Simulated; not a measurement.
A starting guess for CdS:

```yaml
crystal:
  lattice:
    - [0.00000, 2.92623, 2.92623]
    - [2.92623, 0.00000, 2.92623]
    - [2.92623, 2.92623, 0.00000]
  atoms:
    - { symbol: S, position: [0.75000, 0.75000, 0.75000] }
    - { symbol: Cd, position: [0.00000, 0.00000, 0.00000] }
```

What pressure does PBEsol in a plane-wave PAW code find here?

-0.9 GPa.

Cell and atoms are relaxed under the start's symmetry. What changes?

The volume shrinks by 1.4 % and the energy changes by -1 meV/atom; space group F-43m. Structure at the end of this first relaxation, on a coarse k-mesh:
```yaml
crystal:
  lattice:
    - [0.00000, 2.91239, 2.91239]
    - [2.91239, 0.00000, 2.91239]
    - [2.91239, 2.91239, 0.00000]
  atoms:
    - { symbol: S, position: [0.75000, 0.75000, 0.75000] }
    - { symbol: Cd, position: [0.00000, 0.00000, 0.00000] }
```

Symmetry was held in the PBEsol relaxation.

Potentials: the later of the program's two PAW sets.
